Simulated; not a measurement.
One crystal and one scan (energy over volume and axial ratio) at two levels, PBE-D3(BJ) (plane waves to 420 eV, PAW, scalar-relativistic) and r2SCAN+rVV10 (plane waves to 500 eV, PAW, scalar-relativistic), each from its own relaxed cell and on its own mesh. The cell shown is that of PBE-D3(BJ).

TiS$_{2}$ (CdI2 type)

```
TiS2
1.0
    3.36050     0.00000     0.00000
   -1.68025     2.91028     0.00000
    0.00000     0.00000     5.52286
Ti S
1 2
Direct
  0.00000   0.00000   0.00000
  0.33333   0.66667   0.25856
  0.66667   0.33333   0.74144
```

Two coordinates are scanned: the volume, and the ratio of the stretch along z (the conventional c axis) to the stretch across it. Atoms keep their fractional coordinates.

The energy includes the smearing's −TS. The PAW data are the program's earlier set. TiS2 is run without spin polarisation. TiS2 was relaxed with its symmetry unable to fall. As the atoms are clamped, bonds stretch with the cell, which overstates energies and stresses. As the smearing reaches across the gap at some points, the response to shear is sensitive to the k mesh, so small differences along c/a are uncertain. With partly filled bands, the response to shear is sensitive to the k mesh, so small differences along c/a are uncertain. Percentages come from the unrounded values. Both scans cover V/V₀ from 0.920 to 1.080 and (c/a)/(c/a)₀ from 0.920 to 1.080.

```csv
quantity,PBE-D3(BJ),r2SCAN+rVV10,PBE-D3(BJ) − r2SCAN+rVV10
Lattice constant a (Å),3.360,3.410,-0.050 (-1.5 %)
Lattice constant c (Å),5.523,5.742,-0.219 (-3.8 %)
Relaxed volume (Å³/atom),18.00,19.28,-1.28 (-6.6 %)
"Modulus against c/a change at fixed volume, (3/4V)·∂²E/∂(ln c/a)² (fit, atoms clamped) (GPa)",48,47,+1 (+3 %)
```

PBE-D3(BJ) gives the lower value for: lattice constant a; lattice constant c; relaxed volume. (PBE-D3(BJ)) At this level the bands of TiS2 touch or barely overlap. Neither level is exact: the differences show how much the result hangs on the functional.

(A scan under strain: stresses follow from slopes of the energy per volume, elastic moduli from its curvatures.)
